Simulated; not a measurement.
# Hg: forces and stress

System: Hg in a generated model structure, space group Pm-3m, 4 atoms, 57.02 Å³ an atom.

```
Hg
1.0
    -7.69804    0.00000    7.69804
     0.00000    3.84902    3.84902
    -3.84902    3.84902    0.00000
Hg
4
Direct
  0.00000 0.00000 0.00000
  0.25000 0.50000 0.50000
  0.50000 0.00000 0.00000
  0.75000 0.50000 0.50000
```

DFT with all electrons, LAPW (development build of 0.2); PBE, scalar-relativistic, point nuclei, basis target 0.025 meV an atom. Sampling: 2×4×4 Γ-centred k-points, Fermi–Dirac smearing of 0.1 eV. No spin polarisation. The k mesh is on the coarse side. Atoms are numbered as listed.

Q: What stress does this run give?

A: 
All forces vanish by symmetry or stay under 0.004 eV/Å.

Pressure -0.25 GPa; stress xx yy zz yz xz xy (GPa, compression positive): -0.25 -0.25 -0.25 0.00 0.00 0.00.

The PBE single point behind this (4 atoms in its input) took 47 s of wall time on one thread (processor not recorded). The host was shared with other jobs, which can slow a run.
